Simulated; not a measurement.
Suppose Li₃Ca takes space group P-6m2 (No. 187), with Li on 2i and 1b; Ca on 1a. Recipe of this trial structure of Li₃Ca: close-packed layers stacked ABAB (elements of the layers in order: Li Ca Li Li).

Computed with an electronic-structure code, DFT PBE, scalar-relativistic, plane waves, PAW. Cutoff 420 eV, Γ-centred mesh, Gaussian smearing, no spin polarisation.

The zero of energy is the elements' standard structures at the same level; no fitted shifts are applied.

Question: Predict the relaxed structure.

Answer:

Space group P-6m2 (No. 187). a = 3.554 Å, b = 3.554 Å, c = 10.178 Å, α = 90.00°, β = 90.00°, γ = 120.00°
```csv
atom,site,symmetry,x,y,z
Li,2i,3m.,0.6667,0.3333,0.7239
Li,1b,-6m2,0.0000,0.0000,0.5000
Ca,1a,-6m2,0.0000,0.0000,0.0000
```

Around Li on a site of symmetry 3m lie 3 Li at 3.07 Å, 3 Ca at 3.48 Å and 6 Li at 3.55 Å; around Li on a site of symmetry -6m2 lie 6 Li at 3.07 Å and 6 Li at 3.55 Å; Ca has 6 Li at 3.48 Å and 6 Ca at 3.55 Å. Another local minimum with the same sites may exist.

Question: And its energy and gap?

Answer: The energy over the elements is +0.10 eV/atom. The gap on the 18×18×6 mesh of the 4-atom cell is 0 eV (a metal). The separate elements lie lower, so it is unstable against them.

The last run used Gaussian smearing of 0.10 eV. A structure relaxed within its symmetry needn't be a true minimum.

Wall time of the runs with 4 atoms in the input, where recorded: PBE single point, 4 s; PBE cell relaxation, 4.8 min. They ran on one thread of Intel Xeon at 2.5 GHz (Skylake/Cascade Lake). Each time covers all that its run computed. The hosts were shared with other jobs. The program was a development build.
